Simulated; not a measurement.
**Two runs on ScHg**

The cell is COD entry 1522352, as deposited and not checked against the literature; nothing was relaxed. The listed cell was then made from it by scaling, straining or moving an atom.

First run: DFT, PBEsol, PAW with the program's default frozen-core files, scalar-relativistic.

Command: `dft run input.yaml --threads 1 --pin off --max-ram 2048MiB --backend cpu --events-out ev --progress --plain --runs-dir out` The run took 5.4 s on 1 thread of Intel(R) Xeon(R) Platinum 8488C (Sapphire Rapids), on a shared host, peak memory 0.49 GiB.

```yaml
crystal:
  lattice:
    - [3.5257947253, 0.0, 0.0]
    - [0.0, 3.5257947253, 0.0]
    - [0.0, 0.0, 3.5257947253]
  atoms:
    - { symbol: Sc, position: [0.5, 0.5, 0.5] }
    - { symbol: Hg, position: [0.0, 0.0, 0.0] }
kpoints:
  mp_grid: { grid: [12, 12, 12] }
scf:
  occupations: { method: fermi_dirac, width: 0.08 }
hamiltonian:
  xc: pbesol
  pseudopotentials: { kind: paw }
output:
  forces: true
  stress: true
  eigenvalues: true
  efg: { contact_densities: true }
```

Result: converged; pressure -3.90 GPa; 6 SCF iterations.

Spin polarisation is left out, and whether a magnetic state lies lower isn't shown here.

No spin–orbit coupling, which matters for the heavy atoms here.

The input is then changed:

```diff
@@ -11,7 +11,8 @@
 scf:
   occupations: { method: fermi_dirac, width: 0.08 }
+  initial_density: { chi_scale: 0.3 }
 hamiltonian:
   xc: pbesol
-  pseudopotentials: { kind: paw }
+  pseudopotentials: { kind: paw, source: jth }
 output:
   forces: true
```

(1) Predict the outcome of the changed run.

Answers

(1) It was refused before any iteration. The program says:
```
Error: inconsistent input (hamiltonian.pseudopotentials.source, hamiltonian.xc, hamiltonian.pseudopotentials.xc_functional): this build's library has no table of `source: jth` for `kind: paw` and the PBEsol files: it has one for `kind: paw` and the PBE files, or for `kind: paw` and the LDA files. Leave `source` out
```
